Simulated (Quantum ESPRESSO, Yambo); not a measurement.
A free-standing WSe₂ monolayer (symmetry P-6m2, slab cell 16.3 Å high). The layer was cut from Materials Project entry mp-1821 and relaxed with PBE+D3(BJ) in a cell 16.3 Å high, with the Coulomb interaction truncated along z. Chain: PBE (stringent potentials; Quantum ESPRESSO, PseudoDojo norm-conserving, 104 Ry, without SOC); G0W0 in Yambo (6×6×1 Γ-centred k mesh, bands 20 to 122 and a 6 Ry block in the screening, 122 bands in G with the Bruneval-Gonze terminator, plasmon pole fitted at 27.2 eV, slab-truncated Coulomb interaction, stochastic integration of W near q = 0); BSE (18×18×1 mesh, 6 valence and 5 conduction bands, static screening with 60 bands and a 3 Ry block, scissor 0.79 eV, Tamm-Dancoff, stochastic integration of W near q = 0).

PBE gap (dense path): 1.65 eV
PBE gap K → (0.167, 0.167) on the GW mesh: 1.65 eV
PBE smallest direct gap on the GW mesh, at K: 1.67 eV
G0W0 direct gap at that point: 2.45 eV
G0W0 correction to the gap K → (0.167, 0.167): 0.67 eV
lowest exciton: no binding energy given (see below)
RPA in-plane polarisability along x: 7.13 Å (24×24×1 mesh, PBE bands)

Rough cost of the Yambo steps against G0W0 for 8 states: BSE about 2×, one RPA spectrum about 1/4.

Convergence of the G0W0 settings was not tested. The BSE states are vertical excitations (zero momentum); the indirect quasiparticle gap, about 2.31 eV, is smaller than the direct one (2.45 eV on the GW mesh). Convergence of the RPA response with its 24×24×1 mesh was not tested. The lowest state covers only about 3 of the 324 k points, and no second mesh confirms it, so this run can't vouch for its energy or binding.

Without spin-orbit coupling, band edges of such heavy elements can be off by tenths of an eV.
